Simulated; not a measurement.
Nb2F2N:
```
CELL_PARAMETERS angstrom
      2.88422     0.00000     0.00000
     -1.44211     2.49781     0.00000
      0.00000     0.00000    38.00000
ATOMIC_POSITIONS crystal
  F  0.33333 0.66667 0.42385
  Nb 0.66667 0.33333 0.46277
  N  0.00000 0.00000 0.50000
  Nb 0.33333 0.66667 0.53723
  F  0.66667 0.33333 0.57615
```
The layer is periodic in x and y and isolated along z.

Relaxed with r²SCAN+D4. Special points in fractions of this cell's reciprocal vectors: Γ (0.000, 0.000, 0.000); M (0.500, 0.000, 0.000); K (0.333, 0.333, 0.000).

Q: List the band energies nearest the Fermi level at these points for the unnamed program at the r²SCAN+D4 with spin–orbit coupling level (PAW).

A: In eV from the Fermi level; about four levels below and three above (degenerate sets whole), none deeper than 8.9 eV; points with the same levels are listed once.

```tsv
k	below	above
Γ	-0.69 -0.69 -0.14 -0.14	0.67 0.67 0.74 0.74
M	-4.17 -4.17 -1.63 -1.63	2.46 2.46 2.66 2.66
K	-6.36 -6.36 -0.69 -0.69	0.21 0.21 0.29 0.29
```

Space group P-3m1 (M2XT2 MXene (fcc sites)-type). The layer was typed in or built on a layer type; whether it exists free-standing was not checked. Symmetry was held in the r²SCAN+D4 relaxation; its stability against distortions is not shown here. The workflow began spin-polarised and lost its moments.

Potentials: the later of the program's two PAW sets.
